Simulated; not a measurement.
Structure search for Tb2GeO

The calculation used an electronic-structure code, DFT PBE, scalar-relativistic, plane waves, PAW, and for the lanthanide a 4f-in-core norm-conserving potential. Settings: cutoff 690 eV, Γ-centred meshes spaced at most about 0.3 Å⁻¹, and about 0.25 Å⁻¹ or finer for metals (2π included), Gaussian smearing. No spin polarisation.

Energies over the elements count from the elements' standard structures at the same level (O₂ as a molecule), with no fitted energy shifts.

These are static total energies at zero pressure. Larger cells and other orderings weren't all tried, so the list isn't exhaustive.

Invented guesses were relaxed alike, and ends that match in structure were merged. ΔE counts from the first row. Coordination counts Ge or Tb atoms around O (for each partner element, those within 1.25 times its shortest distance or 1.15 times the sum of covalent radii, where it is the nearest in units of that sum or under 1.3). The ends were matched against large subsets of the Crystallography Open Database and the Materials Project, so a missing match doesn't prove that a structure is unreported.

| # | reached from | type and space group | atoms | Å³/atom | coordination | ΔE (meV/atom) | gap on mesh (eV) | in databases |
| --- | --- | --- | --- | --- | --- | --- | --- | --- |
| 1 | random cell | I4/mcm (No. 140) | 8 | 20.6 | O 4 | 0 | 0.00 | no match |
| 2 | random cell | P4/mmm (No. 123) | 4 | 21.4 | O 4 | 47 | 0.00 | no match |
| 3 | KNaCl2 type (R-3m) | R-3m (No. 166) | 4 | 19.1 | O 6 | 172 | 0.00 | no match |

The lowest: Space group I4/mcm (No. 140), tetragonal, a = 7.423 Å, c = 5.986 Å. Tb has 2 O at 2.22 Å and 4 Ge at 3.18 Å; Ge is surrounded by 2 Ge at 2.99 Å, 8 Tb at 3.18 Å and 4 O at 3.71 Å; O has 4 Tb at 2.22 Å, 2 O at 2.99 Å and 4 Ge at 3.71 Å. Its energy over the elements is −1.85 eV/atom. It lies below the elements, which doesn't yet make it stable against other compounds or structures. An observed structure of this formula, if there is one, may be missing.

```
CELL_PARAMETERS angstrom
-3.71172 3.71172 2.99320
3.71172 -3.71172 2.99320
3.71172 3.71172 -2.99320
ATOMIC_POSITIONS crystal
Tb 0.15644 0.65644 0.81288
Tb 0.84356 0.34356 0.18712
Tb 0.65644 0.84356 0.50000
Tb 0.34356 0.15644 0.50000
Ge 0.25000 0.25000 0.00000
Ge 0.75000 0.75000 0.00000
O 0.25000 0.75000 0.50000
O 0.75000 0.25000 0.50000
```

The second: Space group P4/mmm (No. 123), tetragonal, a = 4.684 Å, c = 3.896 Å. Around Tb lie 2 O at 2.34 Å and 4 Ge at 3.05 Å; Ge has 8 Tb at 3.05 Å; O is surrounded by 4 Tb at 2.34 Å. Counting Ge or Tb atoms around O, the first and the second both have O 4. Cells relaxed within their symmetry can be saddle points. Some structure types and database cells were kept out of the candidates from the start, so a known form may be missing.

The lanthanide is trivalent by construction, without f bands, f moments or other valences. The reference runs of the other elements, and any phases without the lanthanide, used 420 eV, which shifts energies against them by under 10 meV/atom. The lanthanide's reference is the lowest of its hcp, dhcp and fcc cells.
